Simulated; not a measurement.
TiPbO3 (cubic perovskite, Pm-3m) at seven volumes, plane-wave PAW PBE, scaled uniformly. One row is withheld.

| V (Å³/atom) | P (GPa) |
|---|---|
| 11.358 | 20.15 |
| 11.733 | 12.30 |
| 12.107 | 5.64 |
| 12.482 | -0.01 |
| 12.856 | -4.80 |
| 13.231 | -8.86 |
| 13.605 | ? |

Problem. Fit the shown pressures and predict the withheld one.

Solution. Third-order Birch–Murnaghan: P = (3/2)B₀(x^(7/2) − x^(5/2))[1 + (3/4)(B′ − 4)(x − 1)] with x = (V₀/V)^(2/3). Least squares on the six rows gives V₀ = 12.481 Å³/atom, B₀ = 173.1 GPa, B′ = 4.46. At V = 13.605, x = 0.9441 and P = -12.32 GPa. The run itself gave -12.30 GPa.

This is a known high-temperature phase of the composition, computed here at zero pressure and temperature. The cell was relaxed with PBE under the symmetry of its start; whether a distortion lowers the energy is not shown. The run is not spin-polarised. Scalar-relativistic: spin–orbit coupling is off unless named, which matters more the heavier the elements.

Potentials: the earlier of the program's two PAW sets.
